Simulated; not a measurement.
Input:

HfS2 (CdI2 type)

```
CELL_PARAMETERS angstrom
      3.63033     0.00000     0.00000
     -1.81516     3.14395     0.00000
      0.00000     0.00000     5.87901
ATOMIC_POSITIONS crystal
  Hf 0.00000 0.00000 0.00000
  S  0.33333 0.66667 0.24460
  S  0.66667 0.33333 0.75540
```

Equation-of-state scan: isotropic scaling of the cell above, V₀ being its volume. The atoms relax within the cell's symmetry.

The numbers are results of r2SCAN+rVV10 (plane waves to 500 eV, PAW, scalar-relativistic), not measurements. k mesh 10×10×6 (Γ-centred), Fermi-Dirac smearing 0.05 eV. The energy includes the smearing's −TS. Stress and pressure are positive under compression. With the shape held, the modulus is that of even scaling; a crystal free to change shape is softer. HfS2 is run without spin polarisation. HfS2 was relaxed with its symmetry unable to fall. Spin-orbit coupling is left out, though Hf is heavy. The zero of ΔE is the relaxed starting cell.

The scan covers V/V₀ from 0.840 to 1.160 in 11 points.

What is ΔE at V/V₀ = 0.840?

116.4 meV/atom.

What is ΔE at V/V₀ = 1.160?

66.4 meV/atom.

What pressure does the cell carry at V/V₀ = 0.840?

12.1 GPa.

(A scan under strain: stresses follow from slopes of the energy per volume, elastic moduli from its curvatures.)
